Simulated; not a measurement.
RaIr₃ (AuCu3-type structure)

Method: PBEsol, scalar-relativistic; no spin polarisation; PAW, 600 eV, Γ-centred 8×8×8 mesh, 0.05 eV Gaussian smearing. The datasets are the program's generated set soft_2.

```xyz
4
Lattice="4.5424 0.0000 0.0000 0.0000 4.5424 0.0000 0.0000 0.0000 4.5424" Properties=species:S:1:pos:R:3 pbc="T T T"
Ra    0.0000    0.0000    0.0000
Ir    0.0000    2.2712    2.2712
Ir    2.2712    2.2712    0.0000
Ir    2.2712    0.0000    2.2712
```

The cell came from substitution into a structure type; no database entry of this phase was matched, which doesn't show that none exists.

At this volume the pressure is -19.5 GPa, so the search was stopped short, and this level's equilibrium lies at a smaller volume.

Path: Γ–X–M–Γ–R–X | R–M, with Γ = (0.000, 0.000, 0.000), X = (0.000, 0.500, 0.000), M = (0.500, 0.500, 0.000), R = (0.500, 0.500, 0.500) in reciprocal vectors of the calculation's cell.

Problem. Is it a metal or an insulator, and if it has a gap, where are the band edges on this path?

Solution. A metal: bands cross the Fermi level.

Bands as a text map, energy in eV from the Fermi level (dashes), each leg drawn with the same width:
```
  2.86 | *          *              * *    *          
  2.57 |         *     *   *   ***********  ***      
  2.29 |          ****   ***      *            ****  
  2.00 |  *          ****             *            **
  1.71 |                        *                *   
  1.43 |                         *                   
  1.14 |   *              *            *          *  
  0.86 |*********          ********       **         
  0.57 |*** *    *   *** ******    *******  ****   **
  0.29 |   ****** ***   ****   *    * * *  *** **    
  0.00 |******---****---********--**-*-*-**---*-***--
 -0.29 |   ****************     **     *****     ****
 -0.57 |    *** ****** ****     *********** *******  
 -0.86 |****   *  ** ** ****************** **********
 -1.14 |  *** **** ******         ** *** ***  ***** *
 -1.43 |     *************        ** ***  **  *******
 -1.71 |      * ** **  ***       ********** *******  
 -2.00 |     ******     ***     * *   ******   **  * 
 -2.29 |    * **  ********     * * ***   * ****     *
 -2.57 |   ************** **   **       * **      ***
 -2.86 |******* **   **  *********      ***      * **
 -3.14 |  **   *  ***  *   ** *        *   *    * *  
 -3.43 |**     ***      *   **    *   ******   ***   
 -3.71 |      *                  *** **       **     
 -4.00 |                 *          *       **       
 -4.29 |     *                  *                    
 -4.57 |    *             *                          
 -4.86 |                       *                     
        Γ      X      M      Γ      R      XR       M
```

With 71 valence electrons in the calculation's cell and no magnetic order, the bands, two electrons each, can't all be full or empty: band theory demands a metal. (Only strong correlation, outside this picture, could make a Mott insulator of it.)

No spin–orbit coupling, a notable omission for heavy elements.

Timing: the PBEsol single point behind this (4 atoms in its input) took 35 s (wall time) on 4 threads (processor not recorded). Launch command: `dft run input.yaml --threads 4 --pin off --max-ram 4096MiB --backend cpu --events-out ev --progress --plain --runs-dir out`. The program was a development build.
